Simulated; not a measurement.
CuF2:
```xyz
6
Lattice="5.2473 0.0000 0.0000 0.0000 5.2473 0.0000 0.0000 0.0000 26.0000" Properties=species:S:1:pos:R:3 pbc="T T F"
Cu     0.0000     0.0000    13.0000
Cu     2.6236     2.6236    13.0000
F      1.3118     3.9355    13.0000
F      3.9355     1.3118    13.0000
F      1.3118     1.3118    13.0000
F      3.9355     3.9355    13.0000
```
The run is spin-polarised; directions of the spins, atom by atom: ↑ ↓ 0 0 0 0.
Free-standing layer in the xy plane with vacuum along z and no interaction between images.

In-plane strain on the r²SCAN+D4-relaxed layer, atoms relaxed; r²SCAN+D4 (plane waves, PAW). Band edges on the k-mesh, from the upper vacuum level. Strained cells keep their symmetry and size, so buckling under compression is not allowed; words on stability below refer to the unstrained layer.

```tsv
strain x / y (%)	ΔE (meV/atom)	tension xx (N/m)	tension yy (N/m)	VBM (eV)	CBM (eV)
-4 / -4	67.0	-6.54	-6.54	-6.40	-4.47
-2 / -2	___	___	___	___	___
-1 / 0	1.1	-0.79	-0.52	-7.06	-5.09
0 / 0	0.0	0.00	0.00	-7.16	-5.17
1 / 0	1.1	0.75	0.47	-7.23	-5.25
2 / 2	___	___	___	___	___
4 / 4	50.5	3.95	3.95	-7.61	-5.78
```

**Question.** Complete the blanks.

**Answer.** 
- -2 / -2, ΔE (meV/atom): 15.6
- -2 / -2, tension xx (N/m): -2.87
- -2 / -2, tension yy (N/m): -2.87
- -2 / -2, VBM (eV): -6.80
- -2 / -2, CBM (eV): -4.83
- 2 / 2, ΔE (meV/atom): 13.5
- 2 / 2, tension xx (N/m): 2.23
- 2 / 2, tension yy (N/m): 2.23
- 2 / 2, VBM (eV): -7.42
- 2 / 2, CBM (eV): -5.48

Space group P4/mmm (flat square MX2-type). The layer was typed in or built on a layer type; whether it exists free-standing was not checked. It is flat by the symmetry kept. The r²SCAN+D4 relaxation kept the symmetry of its start, as lowered by the spin order; its stability against distortions is not shown here. Spin order of the final state: antiferromagnetic, chosen from 4 collinear starts compared on coarse meshes (ties went to the first, and starts can fall back to one state), not a proven ground state. Other orbital occupations within this spin state were not tried. No Hubbard U is applied.

Potentials: the later of the program's two PAW sets.

Edges and masses are those of Kohn–Sham bands, whose gap is no quasiparticle gap.
